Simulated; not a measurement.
Relaxed PbI2 (CdI2 type):

```
PbI2
1.0
    4.43966     0.00000     0.00000
   -2.21983     3.84486     0.00000
    0.00000     0.00000     6.74199
Pb I
1 2
Cartesian
  0.00000   0.00000   0.00000
  0.00000   2.56324   1.88936
  2.21983   1.28162   4.85263
```

Scan: atom 3 (I, nearest neighbour Pb at 3.184 Å; its periodic images, 4.4 Å or more away, move with it) is displaced along Cartesian x, direction (1.000, 0.000, 0.000) in Cartesian axes, by s. The other atoms stay.

Level of theory: PBEsol-D3(BJ) (plane waves to 420 eV, PAW, scalar-relativistic). k mesh 7×7×4 (Γ-centred), Fermi-Dirac smearing 0.05 eV. Energies are smeared free energies. PbI2 was relaxed with its symmetry unable to fall. Spin-orbit coupling is left out, though I and Pb are heavy. The PAW data are the program's earlier set. The zero of ΔE is the undisplaced structure.

```json
[
 {"s (Å)": "-0.960", "ΔE (meV/cell)": "995"},
 {"s (Å)": "-0.768", "ΔE (meV/cell)": "632"},
 {"s (Å)": "-0.576", "ΔE (meV/cell)": "352"},
 {"s (Å)": "-0.384", "ΔE (meV/cell)": "155"},
 {"s (Å)": "-0.192", "ΔE (meV/cell)": "38"},
 {"s (Å)": "0.000", "ΔE (meV/cell)": "0"},
 {"s (Å)": "0.192", "ΔE (meV/cell)": "38"},
 {"s (Å)": "0.384", "ΔE (meV/cell)": "155"},
 {"s (Å)": "0.576", "ΔE (meV/cell)": "352"},
 {"s (Å)": "0.768", "ΔE (meV/cell)": "632"},
 {"s (Å)": "0.960", "ΔE (meV/cell)": "995"}
]
```

Task: What force constant k = d²E/ds² at s = 0 does the table give?

Result: 2.1 eV/Å². It is the second difference of the nearest points, corrected with the next pair.

Task: With k = 2.08 eV/Å² from the forces, is the well harmonic out to s = 0.960 Å?

Result: ½ks² = 960 meV/cell against the computed 995 meV/cell, so the well is close to harmonic there.

(For displaced atoms, the force is minus the slope of the energy, and its curvature is a force constant, which sets phonon frequencies.)
